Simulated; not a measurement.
Problem. Each is relaxed and computed with DFT-PBE with PAW potentials. Which is the only metal?
A) SiC, Pm-3n (Si on 6c, C on 6d)
B) SiO2, Pbca (Si on 8c, O on 8c, O on 8c)
C) SiMo, P6/mmm (Mo on 3f, Si on 1a, Si on 2d)
D) SrCdSiS4, Ama2 (Pearson symbol oS28)

Solution. C, SiMo, P6/mmm (Mo on 3f, Si on 1a, Si on 2d). SiMo: metal; SiC: gap 1.88 eV (indirect); SiO2: gap 5.41 eV; SrCdSiS4: gap 2.70 eV (indirect). Constructed cells (a structure type filled with these elements, in neither database checked): SiMo, P6/mmm (Mo on 3f, Si on 1a, Si on 2d); SiO2, Pbca (Si on 8c, O on 8c, O on 8c). Typed or built starts, not in the databases checked: SiC, Pm-3n (Si on 6c, C on 6d). Not the usual ambient phase: SiC, Pm-3n (Si on 6c, C on 6d); SiO2, Pbca (Si on 8c, O on 8c, O on 8c). Standing as an ambient phase not checked: SrCdSiS4, Ama2 (Pearson symbol oS28). All cells were relaxed under the symmetry of their starts (and spin orders); stability against distortions was not tested throughout. Rows with no word on spin ran without spin polarisation. Spin–orbit coupling is left out wherever it is not named.

Potentials: the later of the program's two PAW sets.
